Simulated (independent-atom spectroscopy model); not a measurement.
**X-ray reflectivity of BN / W / Ta / Al₂O₃**

Model calculation of the specular X-ray reflectivity by Parratt recursion with Névot-Croce roughness and Henke factors; no beam divergence or background; θ is the grazing angle of incidence, not 2θ. Photon energy 6930.3 eV; layers from the top.

| layer | density (g/cm³) | thickness (nm) | roughness of its top (nm) |
| --- | --- | --- | --- |
| BN | 2 | 16.6 | 0.22 |
| W | 19.03 | 5.42 | 0.69 |
| Ta | 15.39 | 4.49 | 0.63 |
| Al₂O₃ | 3.95 | substrate | 0.88 |

(θ (°), log₁₀ R): (0.090, 0.00), (0.130, 0.00), (0.170, 0.00), (0.210, -0.01), (0.250, -0.01), (0.290, -0.03), (0.330, -0.07), (0.370, -0.09), (0.410, -0.08), (0.450, -0.09), (0.490, -0.13), (0.530, -0.19), (0.570, -0.26), (0.610, -0.34), (0.650, -0.45), (0.690, -0.64), (0.730, -0.94), (0.770, -1.32), (0.810, -1.61), (0.850, -1.68), (0.890, -1.62), (0.930, -1.59), (0.970, -1.66), (1.010, -1.86), (1.050, -2.18), (1.090, -2.57), (1.130, -2.92), (1.170, -3.22), (1.210, -3.24), (1.250, -2.93), (1.290, -2.72), (1.330, -2.68), (1.370, -2.78), (1.410, -2.93), (1.450, -2.98), (1.490, -2.96), (1.530, -2.99), (1.570, -3.14), (1.610, -3.40), (1.650, -3.77)

The reflectivity stays below one half from 0.61° on. Away from its ends the grid shows 3 minima deeper than 0.02 in log₁₀ R, and log₁₀ R is -3.8 at 1.65°.
